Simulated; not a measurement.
# Rigid cleavage in CuSn

All numbers below come from DFT PBEsol, scalar-relativistic, plane waves, PAW. Settings: plane waves to 420 eV, k-mesh 13×13×5 (Γ-centred), Gaussian smearing 0.15 eV. No spin polarisation. Energies are free energies at this smearing, counted from the undisturbed cell; pressure is positive in compression.

Reference structure (relaxed at this level; it needn't be the usual structure):

```
CELL_PARAMETERS angstrom
-4.11998 0.00000 0.00000
-2.05999 -3.56801 0.00000
0.00000 0.00000 9.94901
ATOMIC_POSITIONS crystal
Cu 0.00000 0.00000 0.93750
Cu 0.00000 0.00000 0.43750
Cu 0.00000 0.00000 0.18750
Cu 0.00000 0.00000 0.68750
Sn 0.33333 0.33333 0.06250
Sn 0.33333 0.33333 0.56250
Sn 0.66667 0.66667 0.31250
Sn 0.66667 0.66667 0.81250
```

The cut lies on the cell's a–b face, a (0 0 1) plane (indices in the standard cell, whose axes needn't be the Cartesian ones shown) of area 14.70 Å², between layers 1.24 Å apart. Vector c is lengthened by d along the normal with the atoms' Cartesian places fixed: one unrelaxed cut a cell. The cell is metallic on the mesh throughout.

```
d (Å) energy (J/m²) traction dE/dd (GPa)
 0.00           0.00                  -0.4
 0.50           0.48                  14.9
 1.00           1.23                  14.0
 3.00           2.56                   1.8
```

Cost: 4 runs of about 5.7 core-minutes in all, on Intel Xeon 6975P-C (Granite Rapids) (shared hosts).